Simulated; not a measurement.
BaBrF in space group P4/nmm (No. 129; Ba on 2c, Br on 2c, F on 2a), DFT-PBE with PAW potentials. The conduction-band minimum lies at Γ, with 1 equivalent valley. Second derivatives d²E/dk² of the lowest band at one valley (eV·Å²), along Cartesian directions:

```csv
direction,d²E/dk²
[100],16.94
[010],16.94
[001],7.762
[110],16.94
[101],12.35
[011],12.35
```

Question: Find the principal effective masses, the density-of-states mass and the conductivity mass.

Answer: Off-diagonal terms follow from H_xy = H[110] − (H_xx + H_yy)/2, and m*/mₑ = 7.620 eV·Å² over each eigenvalue: 0.45, 0.45, 0.98. One valley's DOS mass (m₁m₂m₃)^(1/3) = 0.58, conductivity mass 3/(Σ 1/mᵢ) = 0.55 mₑ.

Question: What effective density of states Nc follows at 300 K for parabolic valleys?

Answer: Nc = 2.509e19 × 1 × (0.58)^(3/2) ≈ 1.1e19 cm⁻³.

The workflow started from an entry of the Crystallography Open Database (COD). Whether it is the stable phase at ambient conditions was not checked. The PBE relaxation kept the symmetry of its start; whether a distortion lowers the energy is not shown. Spin–orbit coupling is left out wherever it is not named.

Potentials: the later of the program's two PAW sets.

Edges and masses are those of Kohn–Sham bands, whose gap is no quasiparticle gap.
